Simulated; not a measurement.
Input:

B6P:
```cif
data_B12P2
_chemical_formula_sum 'B12 P2'
_space_group_name_H-M_alt 'P 1'
_space_group_IT_number 1
_cell_length_a 5.24099
_cell_length_b 5.24099
_cell_length_c 5.24099
_cell_angle_alpha 69.566
_cell_angle_beta 69.566
_cell_angle_gamma 69.566
loop_
_space_group_symop_operation_xyz
  'x, y, z'
loop_
_atom_site_label
_atom_site_type_symbol
_atom_site_fract_x
_atom_site_fract_y
_atom_site_fract_z
_atom_site_occupancy
B1 B 0.18390 0.71751 0.18390 1
B2 B 0.81610 0.28249 0.81610 1
B3 B 0.18390 0.18390 0.71751 1
B4 B 0.81610 0.81610 0.28249 1
B5 B 0.71751 0.18390 0.18390 1
B6 B 0.28249 0.81610 0.81610 1
B7 B 0.01277 0.32656 0.01277 1
B8 B 0.98723 0.67344 0.98723 1
B9 B 0.01277 0.01277 0.32656 1
B10 B 0.98723 0.98723 0.67344 1
B11 B 0.32656 0.01277 0.01277 1
B12 B 0.67344 0.98723 0.98723 1
P1 P 0.40515 0.40515 0.40515 1
P2 P 0.59485 0.59485 0.59485 1
```

This is the r²SCAN-relaxed structure.

Task: All from r²SCAN in a plane-wave PAW code, unless another level is named. Give the Bader charges.

Result: B +0.13, P -0.79 e.

Space group R-3m. The workflow started from a Materials Project entry (that database holds measured and hypothetical structures alike); the Crystallography Open Database copy checked does not list it. Whether it is the stable phase at ambient conditions was not checked. The r²SCAN relaxation kept the symmetry of its start; whether a distortion lowers the energy is not shown.

Potentials: the later of the program's two PAW sets.
